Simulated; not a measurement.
A run. Input:

Input:
```yaml
crystal:
  lattice:
    - [1.5248635287, -5.5317935576, 0.0]
    - [1.5248635287, 5.5317935576, 0.0]
    - [0.0, 0.0, 3.1142025252]
  atoms:
    - { symbol: Si, position: [0.0, 0.0, 0.0] }
    - { symbol: Mo, position: [0.3633453709, 0.6366546291, 0.5] }
    - { symbol: Mo, position: [0.6366546291, 0.3633453709, 0.5] }
    - { symbol: B, position: [0.2069285149, 0.7930714851, 0.0] }
    - { symbol: B, position: [0.7930714851, 0.2069285149, 0.0] }
kpoints:
  mp_grid: { grid: [14, 14, 13] }
basis: { xc_grid: 2 }
hamiltonian:
  xc: pbesol
  pseudopotentials: { paw: { folder: ./paw }, kind: paw }
scf:
  occupations: { method: gaussian, width: 0.05 }
relax:
  f_tol: 0.002
  max_steps: 60
  cell: { stress_tol: 0.03 }
output: { eigenvalues: true }
```

Output (shortened):

```
Pseudopotential: Si, paw, valence charge 4
Pseudopotential: Mo, paw, valence charge 14
Pseudopotential: B, paw, valence charge 3
Functional definition: PBEsol
Crystal: 5 atoms, lattice volume = 52.538 Å³
Basis set: ecut = 420 eV, 1021 PW (Γ), exchange–correlation on 80×80×48 points (8 copies of the dense FFT grid, shifted against one another)
Bands: 24, of which v1, the nominal top of the filled ones, is band 19 counted from 1 (18 counted from 0)
Symmetry: 8 space group operations
Space group: Cmmm (ITA 65), of the structure as read, at distance tolerance 3.7e-5 Å
k-points: 399 of 2548
SCF 1 converged in 8 iterations: F = -10723.961094 eV  dr2 = 2.15e-9
relax step   1: F+E_penalty+E_count = -10723.96109441 eV  Δ(F+E_penalty+E_count) = +0.000e0 eV  max|allowed force component| = 2.879e-2 eV/Å  Δτ_max = 0.0000 Å  P = +0.040 GPa  Ω = 52.538 Å³  (8 SCF iters, dr2 threshold 1.00e-7 eV, accepted)
Crystal: 5 atoms, lattice volume = 52.533 Å³
SCF 2 converged in 6 iterations: F = -10723.961384 eV  dr2 = 2.58e-11
relax step   2: F+E_penalty+E_count = -10723.96138427 eV  Δ(F+E_penalty+E_count) = -2.899e-4 eV  max|allowed force component| = 3.680e-3 eV/Å  Δτ_max = 0.0010 Å  P = +0.055 GPa  Ω = 52.533 Å³  energy of the carried Pulay correction = +1.910e-6 eV  (6 SCF …
Crystal: 5 atoms, lattice volume = 52.548 Å³
SCF 3 converged in 6 iterations: F = -10723.961394 eV  dr2 = 5.24e-13
relax step   3: F+E_penalty+E_count = -10723.96139415 eV  Δ(F+E_penalty+E_count) = -9.882e-6 eV  max|allowed force component| = 2.143e-3 eV/Å  Δτ_max = 0.0002 Å  P = -0.007 GPa  Ω = 52.548 Å³  energy of the carried Pulay correction = -3.905e-6 eV  (6 SCF …
Crystal: 5 atoms, lattice volume = 52.546 Å³
SCF 4 converged in 8 iterations: F = -10723.961395 eV  dr2 = 2.68e-16
relax step   4: F+E_penalty+E_count = -10723.96139507 eV  Δ(F+E_penalty+E_count) = -9.146e-7 eV  max|allowed force component| = 1.566e-3 eV/Å  Δτ_max = 0.0001 Å  P = -0.003 GPa  Ω = 52.546 Å³  energy of the carried Pulay correction = -3.427e-6 eV  (8 SCF …
Crystal: 5 atoms, lattice volume = 52.546 Å³
SCF 5 converged in 7 iterations: F = -10723.961396 eV  dr2 = 1.53e-15
relax step   5: F+E_penalty+E_count = -10723.96139612 eV  Δ(F+E_penalty+E_count) = -1.050e-6 eV  max|allowed force component| = 1.555e-3 eV/Å  Δτ_max = 0.0000 Å  P = -0.003 GPa  Ω = 52.546 Å³  stress off target by 5.18e-3 GPa  SCF on the basis re-selected at …
SCF converged after 7 iterations
Stability not checked: this state was not tested for a lower state beside it, because too few of the mixer's solves of this state at the end of the SCF gave a …
Free energy (F): -10723.961396 eV
Harris-Foulkes:  -10723.961396 eV  (|F-HF|=3.64e-12)
Internal energy: -10723.958996 eV  (E = F + TS)
E sigma→0 (E₀):  -10723.960196 eV
Entropy (-TS):   -0.002400 eV (-0.480 meV/atom)
Fermi energy:    18.745597 eV
--- Per-component energies (eV) ---
  E_band       = -67.381384
  E_kinetic    = 996.118878
  E_local      = -1912.016822  (includes V_loc(G=0)·N_el)
  E_nonlocal   = 338.055816
  E_hartree    = 705.172451
  E_xc         = -477.121776
  E_vxc        = -570.720338  (∫ρ·V_xc dr)
  E_paw        = -6957.056997  (= ΣΔE_a)
  E_vpaw       = -329.163939  (= ΣTr[D̂ρ^β])
  E_aug_tail   = 0.000119  (compensation charges beyond the density's cutoff)
  E_ewald      = -3417.590248
  E_core_change = 0.479582  (= ΣΔE_core)
  E_smearing   = -0.002400  (= −TS)
  E_closure    =  0.000000  (closes the sum)
  Σ components = -10723.961396   (vs F -10723.961396, Δ=0.00e0)
--- Forces (eV/Å), atoms counted from 1 ---
  atom   1  Si     0.00000000     0.00000000     0.00000000
  atom   2  Mo     0.00000000     0.00013686     0.00000000
  atom   3  Mo     0.00000000    -0.00013686     0.00000000
  atom   4  B      0.00000000    -0.00155498     0.00000000
  atom   5  B      0.00000000     0.00155498     0.00000000
  max |Σ_I F_I| component: 0.0 eV/Å
--- Stress (GPa, compression-positive) ---
       -0.005179       0.000000       0.000000
        0.000000      -0.002745       0.000000
        0.000000       0.000000      -0.000485
  P = ⅓ Tr σ = -0.0028 GPa (-0.028 kbar)
--- Band table (eV; the first three rows and the last of 399) ---
  k-point 0: bands = ["-42.2685", "-42.1973", "-16.7252", "-16.3961", "-16.3052", "-16.2914", "-16.2026", "-16.1088", "5.1612", "9.4520", "9.5534", "14.3167", "14.4412", "14.5073", "14.7234", "14.8285", "17.9530", "18.8410", "19.0886", "19.4123", "19.5804", …
  k-point 1: bands = ["-42.2668", "-42.1958", "-16.7219", "-16.4185", "-16.3253", "-16.2891", "-16.2006", "-16.1069", "5.2631", "9.4840", "9.5640", "14.1633", "14.4605", "14.5431", "14.7654", "14.8959", "17.9428", "18.7308", "18.7637", "19.1496", "19.2290", …
  k-point 2: bands = ["-42.2624", "-42.1915", "-16.7127", "-16.4799", "-16.3808", "-16.2827", "-16.1951", "-16.1018", "5.5580", "9.3021", "9.8890", "13.7849", "14.3173", "14.7166", "14.8567", "15.0945", "17.7972", "18.2767", "18.5630", "18.6727", "18.7556", …
  k-point 398: bands = ["-42.2234", "-42.1883", "-16.7392", "-16.6747", "-16.4740", "-16.2791", "-16.2701", "-16.1494", "7.3758", "9.0370", "11.6694", "12.2967", "13.3431", "13.8904", "14.4866", "14.9077", "16.8669", "17.2196", "17.2550", "20.2468", …
--- Relaxed structure (4 steps of the walk, 4 accepted, 1 SCFs on fresh bases) ---
  F+E_penalty+E_count = -10723.96139612 eV   max|allowed force component| = 1.555e-3 eV/Å   (the final SCF, on the basis selected at the relaxed cell)
  cell:  # Å, volume = 52.5465 Å³
    - [1.5226670112652916, -5.54193237945723, 0.0]
    - [1.5226670112652916, 5.54193237945723, 0.0]
    - [0.0, 0.0, 3.1134888004322736]
  atoms:
    - { symbol: Si, position: [0.0, 0.0, 7.24454326306137e-71] }
    - { symbol: Mo, position: [0.3634277827896516, 0.6365722172103484, 0.5] }
    - { symbol: Mo, position: [0.6365722172103484, 0.3634277827896516, 0.5] }
    - { symbol: B, position: [0.20688242811109797, 0.7931175718889021, -4.276423536147513e-50] }
    - { symbol: B, position: [0.7931175718889021, 0.20688242811109797, 0.0] }
```

Cost: roughly 2.5 core-minutes on shared cores.

The start of the workflow was typed in or built on a structure type; neither database checked (COD, Materials Project) lists it. Whether it is the stable phase at ambient conditions was not checked. The PBEsol relaxation kept the symmetry of its start; its stability against distortions is not shown here. No spin polarisation was allowed. Spin–orbit coupling is left out wherever it is not named.

Potentials: the earlier of the program's two PAW sets. The files were generated under PBE; for other functionals the program regenerates the frozen cores, and for LDA and PBEsol the local potential too.

The program is a plane-wave DFT code.
